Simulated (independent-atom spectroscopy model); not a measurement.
Photoelectron survey of Bi₈Te₉

Material: Bi₈Te₉, density 7.712 g/cm³ (from a DFT-relaxed cell). Simulated survey. Each area is atoms × Dirac-Hartree-Slater cross section × dipole angular factor (unpolarised light) × TPP-2M mean free path, with flat transmission and tabulated elemental binding energies, so there are no chemical shifts. The TPP-2M gap parameter is set to 0, which shortens the paths if the solid is an insulator. At this photon energy non-dipole terms are ignored and TPP-2M is extrapolated. Listed are full shells bound by more than 14 eV, with kinetic energy above 150 eV and area above 1 % of the strongest (a doublet is listed only if both partners pass the cuts on binding and kinetic energy, and then whole if its stronger partner passes 1 %); Auger lines and the 2s levels of N, O and F are left out, and shallow levels are bands in real solids.

Conditions: photon energy 9251.7 eV, 90° between source and analyser.

Peaks as binding energy (eV) (assignment, relative intensity): 23.8 (Bi 5d5/2, 2.7), 26.9 (Bi 5d3/2, 2.2), 92.6 (Bi 5p3/2, 6.5), 103.3 (Te 4p, 7.8), 119.0 (Bi 5p1/2, 3.8), 157.0 (Bi 4f7/2, 2.3), 159.3 (Bi 5s, 3.8), 162.3 (Bi 4f5/2, 1.9), 169.4 (Te 4s, 4.8), 440.1 (Bi 4d5/2, 20.4), 464.0 (Bi 4d3/2, 16.2), 573.0 (Te 3d5/2, 5.6), 583.4 (Te 3d3/2, 4.1), 678.8 (Bi 4p3/2, 31.7), 805.2 (Bi 4p1/2, 17.9), 820.8 (Te 3p3/2, 24.6), 870.8 (Te 3p1/2, 14.1), 939.0 (Bi 4s, 15.6), 1006.0 (Te 3s, 20.8), 2580.0 (Bi 3d5/2, 78.8), 2688.0 (Bi 3d3/2, 61.1), 3177.0 (Bi 3p3/2, 98.6), 3696.0 (Bi 3p1/2, 50.4), 3999.0 (Bi 3s, 37.3), 4341.0 (Te 2p3/2, 100.0), 4612.0 (Te 2p1/2, 55.5), 4939.0 (Te 2s, 58.8).

Q: How do the shares of the listed intensity compare with the atomic fractions?

A: Bi: 60.4 % of the intensity, 47.1 % of the atoms; Te: 39.6 % of the intensity, 52.9 % of the atoms. Subshell cross sections and mean free paths differ from peak to peak.
